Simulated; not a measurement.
## BeSnP2 in 17 trial structures

BeSnP2 was placed in 17 structures, taken from a database of computed structures, borrowed from other compounds or built from prototypes, and relaxed with PBEsol and then r2SCAN+rVV10, symmetry kept. Energies are static, from a final single point; gaps are the least over its mesh and special points. Computed values for non-magnetic cells; some structures come from databases, others from prototypes and may be hypothetical.

```csv
start,ends in,volume (Å³/atom),"energy, r2SCAN+rVV10 (meV/atom)","gap, r2SCAN+rVV10 (eV)",shaken (PBEsol)
database cell I-42d (8 atoms),I-42d,19.71,0,1.17,returns (8 atoms)
ordering on wurtzite (b),Pmn2_1,19.77,93,0.44,returns (8 atoms)
ordering on zincblende (c),Pmn2_1,19.80,74,0.75,returns (8 atoms)
LiScO2 type (No. 141),I4_1/amd,17.08,508,metal,falls 403 meV
ordering on zincblende (d),R3m,19.92,97,0.76,returns (16 atoms)
ordering on wurtzite,Pmc2_1,19.80,16,0.68,returns (8 atoms)
CaCeN2 type (No. 123),P4/mmm,17.51,597,metal,falls 315 meV
ordering on wurtzite (d),P3m1,20.19,296,metal,falls 69 meV
ordering on zincblende,I-42d,19.71,0,1.17,returns (8 atoms)
MgZrN2 type (No. 141),I4_1/amd,17.08,508,metal,falls 182 meV
LiGaO2 type (No. 166),R-3m,16.55,448,metal,falls 73 meV
ordering on zincblende (f),R3m,20.12,285,metal,falls 93 meV
RbScO2 type (No. 194),P6_3/mmc,17.82,436,metal,returns (8 atoms)
ordering on zincblende (b),P-4m2,19.88,14,0.71,returns (16 atoms)
AlCuO2 type (No. 166),R-3m,17.79,560,metal,falls 62 meV
ordering on wurtzite (c),P3m1,19.91,107,0.88,returns (16 atoms)
ordering on zincblende (e),P-4m2,20.19,197,unsettled,returns (8 atoms)
```
Energies count from the lowest cell; the last column tells what a randomly displaced small cell does when relaxed without symmetry, which tests only the distortions that fit it.

Of the symmetric cells the lowest is the one started from database cell I-42d (8 atoms), which ends in I-42d (No. 122), 14 meV an atom below the next (ordering on zincblende (b)). With PBEsol some shaken cells land within 15 meV an atom of the lowest symmetric one. Other structures, not tried here, could lie lower.

The start from ordering on zincblende relaxes into the same structure as database cell I-42d (8 atoms). The start from LiScO2 type (No. 141) relaxes into the same structure as MgZrN2 type (No. 141). The falls are PBEsol's, in meV an atom on the shaken cell's own mesh; a cell that falls isn't a minimum, and its place in the table may change once it distorts.

The cells in order of energy (the first three):
- database cell I-42d (8 atoms): I-42d, 19.71 Å³ an atom. Be is surrounded by 4 P at 2.19 Å; Sn is surrounded by 4 P at 2.51 Å; P is surrounded by 2 Be at 2.19 Å and 2 Sn at 2.51 Å.
- ordering on zincblende (b): P-4m2, 19.88 Å³ an atom. Be is surrounded by 4 P at 2.21 Å; P is surrounded by 2 Be at 2.21 Å and 2 Sn at 2.50 Å; Sn is surrounded by 4 P at 2.50 Å.
- ordering on wurtzite: Pmc2_1, 19.80 Å³ an atom. Be has 4 P at 2.18–2.21 Å; Sn has 4 P at 2.50–2.52 Å; P has 2 Be at 2.18–2.20 Å and 2 Sn at 2.50 Å; P has 2 Be at 2.21 Å and 2 Sn at 2.51–2.52 Å.

The lowest symmetric cell:
```xyz
8
Lattice="-2.6966 2.6966 5.4206 2.6966 -2.6966 5.4206 2.6966 2.6966 -5.4206" Properties=species:S:1:pos:R:3 pbc="T T T"
Be    2.6966    0.0000    2.7103
Be    0.0000    0.0000    5.4206
Sn    0.0000    2.6966    2.7103
Sn    0.0000    0.0000    0.0000
P     1.3483    1.0680    4.0654
P    -1.0680    1.3483    6.7757
P     3.7646    1.3483    1.3551
P     1.3483    1.6286   -1.3551
```

Spin-orbit coupling is left out.

Wall times: r2SCAN+rVV10 single point (17 runs, 4 to 8 atoms), 9.9 to 49 s each on 2 to 4 threads; PBEsol relaxation (34 runs, 4 to 16 atoms), 11 s to 6.3 min each on 2 to 4 threads, plus one NVIDIA H100 GPU for 3 of the runs; r2SCAN+rVV10 relaxation (17 runs, 4 to 8 atoms), 20 s to 2.9 min each on 2 to 4 threads. They ran on 2 to 4 threads of various AMD EPYC, Arm Neoverse and Intel Xeon processors, plus one NVIDIA H100 GPU for 3 of the runs. Launch command of the longest: `dft run input.yaml --threads 4 --pin off --max-ram 4608MiB --backend cpu --events-out ev --progress --plain --runs-dir out`. This isn't a like-for-like benchmark. The hosts were shared, so the times are rough. The program was a development build.
